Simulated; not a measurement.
A run. Input:

Input:
```yaml
crystal:
  lattice:
    - [7.1055079508, 2.0920452045, 0.0]
    - [-7.1055079508, 2.0920452045, 0.0]
    - [-6.2654038211, 0.0, 8.1271048539]
  atoms:
    - { symbol: Al, position: [0.36983735, 0.63016265, 0.5981407319] }
    - { symbol: Al, position: [0.63016265, 0.36983735, 0.4018592681] }
    - { symbol: Te, position: [0.5803845546, 0.4196154454, 0.8734731921] }
    - { symbol: Te, position: [0.4196154454, 0.5803845546, 0.1265268079] }
    - { symbol: Te, position: [0.0, 0.0, 0.0] }
    - { symbol: Te, position: [0.1827678653, 0.8172321347, 0.6006081163] }
    - { symbol: Te, position: [0.8172321347, 0.1827678653, 0.3993918837] }
kpoints:
  mp_grid: { grid: [7, 7, 4] }
  band_path:
    path:
      - [[0.0, 0.0, 0.0], [0.2845517169, 0.2845517169, 0.0]]  # Γ-C
      - [[-0.2845517169, 0.7154482831, 0.0], [-0.5, 0.5, 0.0], [0.0, 0.0, 0.0], [-0.5, 0.5, 0.5], [-0.2553374936, 0.7446625064, 0.5]]  # C_2-Y_2-Γ-M_2-D
      - [[0.2553374936, 0.2553374936, 0.5], [0.0, 0.0, 0.5], [0.0, 0.0, 0.0]]  # D_2-A-Γ
      - [[0.0, 0.5, 0.5], [0.0, 0.0, 0.0], [0.0, 0.5, 0.0]]  # L_2-Γ-V_2
      - [VBM, CBM]
    npoints: 12
hamiltonian:
  xc: r2scan
  pseudopotentials: { paw: { folder: ./paw }, kind: paw }
scf:
  n_extra_bands: 14
  convergence: { dr2_threshold: 0.0000000001 }
  occupations: { method: fixed }
checkpoint: { write: static.run }
output:
  forces: true
  stress: true
  eigenvalues: true
  cutoff_correction: 700 eV
  dos:
    e_range: [-15.0, 12.0]
    de: 0.05
    nscf_kmesh: { grid: [11, 11, 5] }
    projected: { site_lists: { cell: [Al, Te] } }
```

Output (shortened):

```
basis.fft_grid_basis auto: the FFT boxes are laid along the combinations [[1, 1, 0], [0, 1, 0], [1, 0, 1]] of the cell's own vectors, 4.184, 7.407 and 8.434 Å …
Pseudopotential: Al, paw, valence charge 3
Pseudopotential: Te, paw, valence charge 16
Functional definition: r2SCAN
Crystal: 7 atoms, lattice volume = 241.620 Å³
Basis set: ecut = 500 eV, 6165 PW (Γ), FFT grids on a1+a2, a2, a1+a3, exchange–correlation on 128×240×256 points (64 copies of the dense FFT grid, shifted against one another)
Bands: 57, of which v1, the nominal top of the filled ones, is band 43 counted from 1 (42 counted from 0)
Symmetry: 4 space group operations
Space group: C2/m (ITA 12), of the structure as read, at distance tolerance 6.2e-5 Å
k-points: 60 of 196
iter 1 solved again at ethr=2.12e-3 eV; its pass at ethr=3.10e-3 eV (dr2=1.82e0 eV) is discarded
SCF iter   1: F=—  HF=-36058.193667 eV  |F-HF|=—  |Δ(HF+E_count)|=         —  Δρ=2.29e-2  dr2=1.85e0  dr2_τ=2.98e-2  ethr=2.12e-3  ⟨swp⟩=1.0  Hψ=15830  notcnv=0  defer=513
preconditioner: auto → Resta (q_TF=auto, 2.297 Å⁻¹)
SCF iter   2: F=—  HF=-36058.133212 eV  |F-HF|=—  |Δ(HF+E_count)|=   6.05e-2  Δρ=1.33e-2  dr2=4.35e-1  dr2_τ=3.86e-3  ethr=2.12e-3  ⟨swp⟩=2.6  Hψ=3644  notcnv=0  defer=706
SCF iter   3: F=—  HF=-36058.159302 eV  |F-HF|=—  |Δ(HF+E_count)|=   2.61e-2  Δρ=3.16e-3  dr2=2.47e-2  dr2_τ=5.00e-4  ethr=5.06e-4  ⟨swp⟩=2.5  Hψ=4717  notcnv=0  defer=716
SCF iter   4: F=—  HF=-36058.168097 eV  |F-HF|=—  |Δ(HF+E_count)|=   8.80e-3  Δρ=6.10e-4  dr2=1.31e-3  dr2_τ=2.20e-5  ethr=2.87e-5  ⟨swp⟩=3.0  Hψ=4252  notcnv=0  defer=720
SCF iter   5: F=—  HF=-36058.168583 eV  |F-HF|=—  |Δ(HF+E_count)|=   4.86e-4  Δρ=2.16e-4  dr2=2.07e-4  dr2_τ=2.19e-6  ethr=1.53e-6  ⟨swp⟩=2.0  Hψ=4151  notcnv=0  defer=720
SCF iter   6: F=—  HF=-36058.168633 eV  |F-HF|=—  |Δ(HF+E_count)|=   4.98e-5  Δρ=4.58e-5  dr2=7.54e-6  dr2_τ=1.46e-7  ethr=2.40e-7  ⟨swp⟩=2.0  Hψ=3884  notcnv=0  defer=711
SCF iter   7: F=—  HF=-36058.168727 eV  |F-HF|=—  |Δ(HF+E_count)|=   9.38e-5  Δρ=1.38e-5  dr2=7.44e-7  dr2_τ=1.07e-8  ethr=8.76e-9  ⟨swp⟩=2.0  Hψ=5729  notcnv=0  defer=673
SCF iter   8: F=—  HF=-36058.168727 eV  |F-HF|=—  |Δ(HF+E_count)|=   2.82e-7  Δρ=3.12e-6  dr2=3.77e-8  dr2_τ=3.41e-10  ethr=8.65e-10  ⟨swp⟩=2.0  Hψ=4617  notcnv=0  defer=673
SCF iter  11: F=-36058.168727 eV  HF=-36058.168727 eV  |F-HF|=2.18e-11  |Δ(HF+E_count)|=  1.89e-10  Δρ=7.49e-8  dr2=2.46e-11  dr2_τ=2.68e-13  ethr=1.00e-12  ⟨swp⟩=21.1  Hψ=24921  notcnv=0
SCF 1 converged in 11 iterations: F = -36058.168727 eV  dr2 = 2.46e-11
NSCF: frozen V_eff on 68 k-points
NSCF: frozen V_eff on 68 k-points
NSCF: frozen V_eff on 68 k-points
NSCF: frozen V_eff on 68 k-points
NSCF: frozen V_eff on 44 k-points
NSCF: frozen V_eff on 18 k-points
NSCF: frozen V_eff on 18 k-points
NSCF: frozen V_eff on 17 k-points
NSCF: frozen V_eff on 10 k-points
NSCF: frozen V_eff on 125 k-points
NSCF: frozen V_eff on 168 k-points
SCF converged after 11 iterations
Free energy (F): -36058.168727 eV
Harris-Foulkes:  -36058.168727 eV  (|F-HF|=2.18e-11)
Internal energy: -36058.168727 eV  (E = F + TS)
E sigma→0 (E₀):  -36058.168727 eV
Estimated correction to a cutoff of 700 eV: -0.003073 eV
Fermi energy:    5.917326 eV
--- Per-component energies (eV) ---
  E_band       = -1538.840563
  E_kinetic    = 901.288236
  E_local      = -9692.251324  (includes V_loc(G=0)·N_el)
  E_nonlocal   = 347.159707
  E_hartree    = 4760.388336
  E_xc         = -633.623051
  E_vxc        = -602.298577  (∫ρ·V_xc dr)
  E_paw        = -24428.079448  (= ΣΔE_a)
  E_vpaw       = -2048.693655  (= ΣTr[D̂ρ^β])
  E_aug_tail   = 0.000106  (compensation charges beyond the density's cutoff)
  E_vtau       = 35.177993  (kinetic-family band-sum trace: ∫τ·v_τ [+ j·A + Jᵃ·Aᵃ] dr)
  E_ewald      = -7314.355441
  E_core_change = 1.304152  (= ΣΔE_core)
  E_smearing   =  0.000000  (= −TS)
  E_closure    = 0.000000  (closes the sum)
  Σ components = -36058.168727   (vs F -36058.168727, Δ=0.00e0)
  [band-id]    e_kinetic+e_local+e_nonlocal+2·e_hartree+e_vxc+e_vpaw+e_augmentation_tail+e_vtau = -1538.840842   (vs E_band -1538.840563, Δ=-2.79e-4)
--- Forces (eV/Å), atoms counted from 1 ---
  atom   1  Al    -0.00046377     0.00000000    -0.00044591
  atom   2  Al     0.00046377     0.00000000     0.00044591
  atom   3  Te    -0.00019472     0.00000000     0.00068485
  atom   4  Te     0.00019472     0.00000000    -0.00068485
  atom   5  Te     0.00000000     0.00000000     0.00000000
  atom   6  Te     0.00045978     0.00000000    -0.00019868
  atom   7  Te    -0.00045978     0.00000000     0.00019868
  max |Σ_I F_I| component: 0.0 eV/Å
--- Stress (GPa, compression-positive) ---
        0.000216       0.000000       0.002837
        0.000000      -0.000396       0.000000
        0.002846       0.000000       0.000785
  P = ⅓ Tr σ = 0.0002 GPa (0.002 kbar)
--- Band table (eV; the first three rows and the last of 60) ---
  k-point 0: bands = ["-31.8855", "-31.8847", "-31.5965", "-31.5876", "-31.4966", "-31.4131", "-31.4131", "-31.3986", "-31.3977", "-31.3906", "-31.3896", "-31.3640", "-31.3630", "-31.3571", "-31.3569", "-31.1898", "-31.1882", "-31.1844", "-31.1814", …
  k-point 1: bands = ["-31.8855", "-31.8847", "-31.5965", "-31.5876", "-31.4966", "-31.4131", "-31.4131", "-31.3986", "-31.3977", "-31.3906", "-31.3896", "-31.3640", "-31.3630", "-31.3571", "-31.3569", "-31.1898", "-31.1882", "-31.1844", "-31.1814", …
  k-point 2: bands = ["-31.8855", "-31.8847", "-31.5965", "-31.5876", "-31.4966", "-31.4131", "-31.4131", "-31.3986", "-31.3977", "-31.3906", "-31.3896", "-31.3640", "-31.3630", "-31.3571", "-31.3569", "-31.1898", "-31.1882", "-31.1844", "-31.1814", …
  k-point 59: bands = ["-31.8855", "-31.8847", "-31.5965", "-31.5876", "-31.4966", "-31.4136", "-31.4126", "-31.3987", "-31.3976", "-31.3906", "-31.3896", "-31.3642", "-31.3629", "-31.3572", "-31.3568", "-31.1897", "-31.1884", "-31.1844", "-31.1816", …
```

Cost: roughly 11 core-minutes on shared cores.

The workflow started from a Materials Project entry (that database holds measured and hypothetical structures alike); the Crystallography Open Database copy checked does not list it. Its standing as an ambient phase is unchecked. The cell was relaxed with r²SCAN under the symmetry of its start; its stability against distortions is not shown here. A crystal of weakly bound layers computed without a dispersion correction: the cell and the soft elastic constants depend strongly on that. Spin–orbit coupling is left out wherever it is not named.

Potentials: the earlier of the program's two PAW sets. The files were generated under PBE; for other functionals the program regenerates the frozen cores, and for LDA and PBEsol the local potential too.

The program is a plane-wave DFT code.
